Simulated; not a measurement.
BaCdSbF:
```cif
data_Ba2Cd2F2Sb2
_chemical_formula_sum 'Ba2 Cd2 Sb2 F2'
_space_group_name_H-M_alt 'P4/nmm :1'
_space_group_IT_number 129
_space_group_name_Hall 'P 4ab 2ab -1ab'
_cell_length_a 4.61586
_cell_length_b 4.61586
_cell_length_c 9.79736
_cell_angle_alpha 90.000
_cell_angle_beta 90.000
_cell_angle_gamma 90.000
loop_
_space_group_symop_operation_xyz
  'x, y, z'
  '-y+1/2, x+1/2, z'
  '-x, -y, z'
  'y+1/2, -x+1/2, z'
  'x+1/2, -y+1/2, -z'
  '-y, -x, -z'
  '-x+1/2, y+1/2, -z'
  'y, x, -z'
  '-x+1/2, -y+1/2, -z'
  'y, -x, -z'
  'x+1/2, y+1/2, -z'
  '-y, x, -z'
  '-x, y, z'
  'y+1/2, x+1/2, z'
  'x, -y, z'
  '-y+1/2, -x+1/2, z'
loop_
_atom_site_label
_atom_site_type_symbol
_atom_site_symmetry_multiplicity
_atom_site_Wyckoff_symbol
_atom_site_fract_x
_atom_site_fract_y
_atom_site_fract_z
_atom_site_occupancy
Ba1 Ba 2 c 0.50000 0.00000 0.36055 1
Cd1 Cd 2 a 0.00000 0.00000 0.00000 1
Sb1 Sb 2 c 0.00000 0.50000 0.18535 1
F1 F 2 b 0.50000 0.50000 0.50000 1
```

Relaxed at zero pressure with the unnamed program at the r²SCAN level (PAW).

Task: The volume is raised by 6 % and shape and atoms relax at that volume. What pressure results, and how do the axes share the change?

Result: -2.1 GPa; a 1.3 %, b 1.3 %, c 3.4 %; the energy rises by 11 meV/atom.

Task: The gap sampled on the k-mesh is 0.59 eV before. And after?

Result: 0.59 eV.

Task: Give the new structure.

Result: 
Space group P4/nmm, origin choice 1 (No. 129); a = b = 4.6738 Å, c = 10.1295 Å, α = β = γ = 90.00°

```csv
atom,site,symmetry,x,y,z
Ba,2c,4mm,0.5000,0.0000,0.3626
Cd,2a,-4m2,0.0000,0.0000,0.0000
Sb,2c,4mm,0.0000,0.5000,0.1804
F,2b,-4m2,0.5000,0.5000,0.5000
```

The phase is kept; no other phase was compared at this pressure.

The first step of the workflow began from a Materials Project structure, measured or hypothetical; the Crystallography Open Database files this formula in space group No. 129, but the cells were not matched. Its standing as an ambient phase is unchecked. The cell was relaxed with r²SCAN under the symmetry of its start; whether a distortion lowers the energy is not shown. Scalar-relativistic: spin–orbit coupling is off unless named, which matters more the heavier the elements.

Potentials: the later of the program's two PAW sets.
